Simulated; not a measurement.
A starting guess for IrC:

```xyz
2
Lattice="2.9180 0.0000 0.0000 -1.4590 2.5271 0.0000 0.0000 0.0000 2.8480" Properties=species:S:1:pos:R:3 pbc="T T T"
Ir     0.0000     0.0000     0.0000
C      0.0000     1.6847     1.4240
```

Problem. What pressure does the unnamed program at the r²SCAN level (PAW) find here?

Solution. -1.3 GPa.

Problem. Cell and atoms are relaxed under the start's symmetry. What changes?

Solution. The volume grows by 0.7 % and the energy changes by -72 meV/atom; space group P-6m2. Structure at the end of this first relaxation, on a coarse k-mesh:
```xyz
2
Lattice="3.0295 0.0000 0.0000 -1.5147 2.6236 0.0000 0.0000 0.0000 2.6616" Properties=species:S:1:pos:R:3 pbc="T T T"
Ir     0.0000     0.0000     0.0000
C      0.0000     1.7491     1.3308
```

The start of the workflow was typed in or built on a structure type; neither database checked (COD, Materials Project) lists it. Its standing as an ambient phase is unchecked. The r²SCAN relaxation kept the symmetry of its start; its stability against distortions is not shown here. The run is not spin-polarised. Its formation energy is positive at this level, so the cell may be metastable or incomplete. Scalar-relativistic: spin–orbit coupling is off unless named, which matters more the heavier the elements.

Potentials: the earlier of the program's two PAW sets. The files were generated under PBE; for other functionals the program regenerates the frozen cores, and for LDA and PBEsol the local potential too.
